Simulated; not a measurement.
A starting guess for Cl:

```xyz
4
Lattice="3.3388 0.0000 0.0000 -1.6694 2.8915 0.0000 0.0000 0.0000 5.5686" Properties=species:S:1:pos:R:3 pbc="T T T"
Cl     0.0000     1.9276     0.3338
Cl     1.6694     0.9638     3.1181
Cl     1.6694     0.9638     5.2348
Cl     0.0000     1.9276     2.4505
```

### Question
What pressure and largest force component does plane-wave PAW PBEsol find here?

### Answer
96.3 GPa and 0.95 eV/Å.

### Question
Cell and atoms are relaxed under the start's symmetry. What changes?

### Answer
The volume grows by 127.8 % and the energy changes by -3494 meV/atom; space group P6_3/mmc. Structure at the end of this first relaxation, on an 8×8×5 k-mesh:
```xyz
4
Lattice="4.0066 0.0000 0.0000 -2.0033 3.4698 0.0000 0.0000 0.0000 8.8093" Properties=species:S:1:pos:R:3 pbc="T T T"
Cl     0.0000     2.3132     1.2003
Cl     2.0033     1.1566     5.6049
Cl     2.0033     1.1566     7.6091
Cl     0.0000     2.3132     3.2044
```

A made-up cell: these elements were put on the sites of a structure type; neither database checked (COD, Materials Project) lists it. It is not the usual solid phase (space group No. 64). The cell was relaxed with PBEsol under the symmetry of its start; its stability against distortions is not shown here. The substance is a gas or liquid at ambient conditions. A crystal of weakly bound units computed without a dispersion correction: the cell and the soft elastic constants depend strongly on that.

Potentials: the later of the program's two PAW sets.
